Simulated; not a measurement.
Starting cell, CoPdO$_{2}$ (delafossite type, space group R-3m):

```
CoPdO2
1.0
    1.43097     0.82617     5.94471
   -1.43097     0.82617     5.94471
    0.00000    -1.65234     5.94471
Pd Co O
1 1 2
Direct
  0.00000   0.00000   0.00000
  0.50000   0.50000   0.50000
  0.11283   0.11283   0.11283
  0.88717   0.88717   0.88717
```

Scan: atom 4 (O, nearest neighbour Co at 1.911 Å; its periodic images, 2.9 Å or more away, move with it) is displaced along Cartesian x, direction (1.000, 0.000, 0.000) in Cartesian axes, by s. The other atoms stay.

Method: PBE (plane waves to 420 eV, PAW, scalar-relativistic). k mesh 13×13×13 (Γ-centred), Fermi-Dirac smearing 0.05 eV. E stands for the smeared free energy. With partly filled bands, energies and forces of such displacements shift with the k mesh and the smearing. On this mesh the relaxed cell isn't quite at rest: it carries a pressure of 0.1 GPa (compression positive) at the zero of the scan. CoPdO2 is run without spin polarisation and with no Hubbard U. CoPdO2 was placed on the delafossite prototype; in this space group it isn't among the measured cells at hand, so whether it has been observed is unchecked. CoPdO2 was relaxed with its symmetry unable to fall. ΔE is measured from the undisplaced structure. The last digit holds for this mesh only.

```tsv
s (Å)	ΔE (meV/cell)
-0.190	267.7
-0.152	171.4
-0.114	96.4
-0.076	42.9
-0.038	10.7
0.000	0.0
0.038	10.7
0.076	42.9
0.114	96.4
0.152	171.4
0.190	267.7
```

What force constant k = d²E/ds² at s = 0 does the table give?

15 eV/Å². It is the second difference of the nearest points, corrected with the next pair.

With k = 14.84 eV/Å² from the forces, is the well harmonic out to s = 0.190 Å?

½ks² = 268 meV/cell against the computed 268 meV/cell, so the well is close to harmonic there.

(A displaced cell: forces are minus the slopes of the energy, force constants its curvatures, and phonons follow from these.)
